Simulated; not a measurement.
CaF2 in space group Pmc2_1 (No. 26; Ca on 2a, F on 2b, F on 2a) under volume change, plane-wave PAW r²SCAN, shape and atoms relaxed at each volume.

```tsv
V (Å³/atom)	E − E(relaxed) (meV/atom)	P (GPa)	gap on the k-mesh (eV)
12.810	?	?	?
13.232	12.8	5.10	7.17
13.654	?	?	?
14.076	0.0	0.00	7.08
14.499	2.7	-2.04	7.02
14.921	10.5	-3.79	6.94
15.343	22.5	-5.31	6.86
```

What belongs in the gaps?


- 13.654, E − E(relaxed) (meV/atom): 3.0
- 13.654, P (GPa): 2.37
- 13.654, gap on the k-mesh (eV): 7.14
- 12.810, E − E(relaxed) (meV/atom): 30.2
- 12.810, P (GPa): 8.22
- 12.810, gap on the k-mesh (eV): 7.20

What does a third-order Birch–Murnaghan fit give for V₀, B₀ and B′?

V₀ = 14.08 Å³/atom, B₀ = 72.8 GPa, B′ = 3.8.

How does the gap respond to pressure near equilibrium?

dE_g/d ln V ≈ -2.0 eV, so dE_g/dP = −(dE_g/d ln V)/B₀ ≈ 27 meV/GPa (for the gap sampled on this mesh).

The first step of the workflow began from a Materials Project structure, measured or hypothetical; the Crystallography Open Database copy checked does not list it. It is not the phase usual at ambient conditions (space group No. 225). The cell was relaxed with r²SCAN under the symmetry of its start; its stability against distortions is not shown here.

Potentials: the later of the program's two PAW sets.
